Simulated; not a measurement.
Values for one crystal, relaxed and computed with PBE (plane waves, PAW); other levels are named.

| Property | Value |
|---|---|
| Volume per atom | 12.75 Å³ |
| Band gap | 3.38 eV (smallest direct gap 3.39 eV) |
| Formation energy from the elements (no fitted shifts) | -2.58 eV/atom |
| Pressure derivative B′ | 3.0 |
| Valence-band maximum | on the M–Γ line, 84 % of the way from M |
| Bulk modulus (Birch–Murnaghan fit) | 103 GPa |
| Electron effective mass | 0.35 mₑ (isotropic) |

Task: Which of these materials gives this?
A. GaN, P4_2/mnm (Ga on 4g, N on 4f)
B. KTaO3, cubic perovskite
C. MgO, P4_2/mnm (Mg on 4g, O on 4f)
D. Mg2Si, fluorite or antifluorite type

Result: C, MgO, P4_2/mnm (Mg on 4g, O on 4f)

The start of the workflow was typed in or built on a structure type; neither database checked (COD, Materials Project) lists it. It is not the phase usual at ambient conditions (space group No. 225). The cell was relaxed with PBE under the symmetry of its start; its stability against distortions is not shown here. The references are the lowest solids computed at this level, not always the standard phases (solids in place of the gases).

Potentials: the later of the program's two PAW sets.
